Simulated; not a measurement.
The cell below belongs to a search over invented structures; it isn't taken from experiment.

Input and command of a plane-wave DFT calculation:

```yaml
crystal:
  lattice:
    - [3.9324316967, 0.0, 0.0]
    - [-0.6434401633, 3.909904185, 0.0]
    - [-1.329731471, -0.2360967046, 15.2921144309]
  atoms:
    - { symbol: Ta, position: [0.8997314796, 0.2475621246, 0.0230022651], spin: 1.0 }
    - { symbol: Ta, position: [0.3766123025, 0.0831318264, 0.1794752443], spin: 1.0 }
    - { symbol: Ta, position: [0.3303472987, 0.7293133118, 0.8358911085], spin: 1.0 }
    - { symbol: As, position: [0.1542307751, 0.7964887713, 0.5318892131] }
    - { symbol: Au, position: [0.4061046526, 0.6163708638, 0.3466988215], spin: 1.0 }
    - { symbol: Au, position: [0.662622724, 0.3854315028, 0.6878603659], spin: 1.0 }
    - { symbol: O, position: [0.4376628238, 0.3235328127, 0.0631825619] }
    - { symbol: O, position: [0.8882814914, 0.1896085096, 0.1689707759] }
    - { symbol: O, position: [0.4000987101, 0.1185618135, 0.3121553183] }
    - { symbol: O, position: [0.4081369887, 0.5613230518, 0.4754939258] }
    - { symbol: O, position: [0.9500254962, 0.4463625619, 0.5877236348] }
    - { symbol: O, position: [0.41693376, 0.9547107691, 0.6276002966] }
    - { symbol: O, position: [0.3835760743, 0.2698199578, 0.7916756544] }
    - { symbol: O, position: [0.0801856478, 0.4597669262, 0.9182550438] }
    - { symbol: O, position: [0.0340610794, 0.7975056109, 0.0646118929] }
    - { symbol: O, position: [0.4327103097, 0.622026645, 0.2152465994] }
    - { symbol: O, position: [0.9477471912, 0.0071931058, 0.4572992084] }
    - { symbol: O, position: [0.8540412954, 0.7722730525, 0.7787265241] }
    - { symbol: O, position: [0.6035565695, 0.9523501124, 0.9342415453] }
basis:
  ecutwfc: 420
kpoints:
  mp_grid: { grid: [4, 4, 1] }
hamiltonian:
  xc: pbe
scf:
  occupations: { method: gaussian, width: 0.1 }
  lower_state_search: "off"
output:
  forces: true
  stress: true
  eigenvalues: true
  populations: true
magnetization:
  spin_polarized: true
```

```bash
dft run input.yaml --threads 1 --pin off --max-ram 2816MiB --backend cpu --events-out ev --progress --plain --runs-dir out
```

Processor: Arm Neoverse V2, 1 thread, on a host shared with other jobs.

Problem. Estimate time, memory and problem size.

Solution. About 100 s, peak memory 0.77 GiB. It solves 107 bands at 10 k points (after reduction by symmetry) with about 4611 plane waves, in 22 SCF iterations.
